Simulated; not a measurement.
In (body-centred tetragonal), relaxed with PBE (plane waves, PAW): a = b = 3.4532 Å, c = 4.6042 Å, α = β = γ = 90.00°.

Task: The same phase is relaxed and computed with PBE+D3(BJ) in the same code. What is the cell now?

Result: a = 3.3942 Å, b = 3.3942 Å, c = 4.5254 Å, α = 90.00°, β = 90.00°, γ = 90.00°.

Relaxed far from the usual cell of the phase: In, body-centred tetragonal with PBE; In, body-centred tetragonal with PBE+D3(BJ). All cells were relaxed under the symmetry of their starts (and spin orders); stability against distortions was not tested throughout. Spin–orbit coupling is left out wherever it is not named.

Potentials: the later of the program's two PAW sets.

The program is a plane-wave DFT code.
